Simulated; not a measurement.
Relaxation of CsY

All numbers below come from DFT PBE, scalar-relativistic, plane waves, PAW. (420 eV cutoff, 10×10×6 k-mesh, Gaussian smearing of 0.10 eV, no spin polarisation)

What was changed in BaSr: Ba → Cs, Sr → Y on all its sites, cell and atoms relaxed.

Input:

```yaml
crystal:
  lattice:
    - [2.5786534967, -3.5807580657, 0.0]
    - [2.5786534967, 3.5807580657, 0.0]
    - [0.0, 0.0, 7.1387703939]
  atoms:
    - { symbol: Cs, position: [0.0, 0.0, 0.0] }
    - { symbol: "Y", position: [0.5, 0.5, 0.5] }
basis:
  ecutwfc: 420
kpoints:
  mp_grid: { grid: [10, 10, 6] }
hamiltonian:
  xc: pbe
scf:
  occupations: { method: gaussian, width: 0.1 }
output:
  forces: true
  stress: true
  eigenvalues: true
relax:
  adjacent_minimum: "off"
  f_tol: 0.01
  max_steps: 60
  cell: { stress_tol: 0.1 }
```

F is the free energy. Steps run on the plane waves of an earlier cell, but the last one, and at times one on the way, on a freshly chosen basis, so a repeated geometry can differ a little in energy.

Steps:

```csv
step,F − F(1) (eV),largest force component (eV/Å),V (Å³/atom),P (GPa)
1,0.0000,0.000,65.916,-1.98
2,-0.1432,0.000,61.861,-1.84
3,-0.3164,0.000,56.138,-1.41
4,-0.4273,0.000,51.517,-0.80
5,-0.4903,0.000,48.185,-0.12
6,-0.5324,0.000,47.669,0.00
7,-0.5379,0.000,47.631,0.00
8,-0.5387,0.000,47.617,0.00
9,-0.5384,0.000,47.617,0.00
```

Relaxed structure:

```cif
data_structure
_symmetry_space_group_name_H-M 'P 1'
_symmetry_Int_Tables_number 1
_cell_length_a 3.8022
_cell_length_b 3.8022
_cell_length_c 7.4856
_cell_angle_alpha 90.000
_cell_angle_beta 90.000
_cell_angle_gamma 118.354
_cell_volume 95.23
loop_
_atom_site_label
_atom_site_type_symbol
_atom_site_fract_x
_atom_site_fract_y
_atom_site_fract_z
_atom_site_occupancy
Cs1 Cs 0.00000 0.00000 0.00000 1
Y1 Y 0.50000 0.50000 0.50000 1
```

The structure is orthorhombic, space group Cmmm (No. 65). The conventional cell has a = 3.896 Å, b = 6.530 Å, c = 7.486 Å, α = 90.00°, β = 90.00°, γ = 90.00°. Cs (site symmetry mmm) has 6 Cs at 3.80 to 3.90 Å and 4 Y at 4.22 Å as nearest neighbours. Y (site symmetry mmm) is surrounded by 6 Y at 3.80 to 3.90 Å and 4 Cs at 4.22 Å.

The run converged. The run took of the order of 60 core-seconds.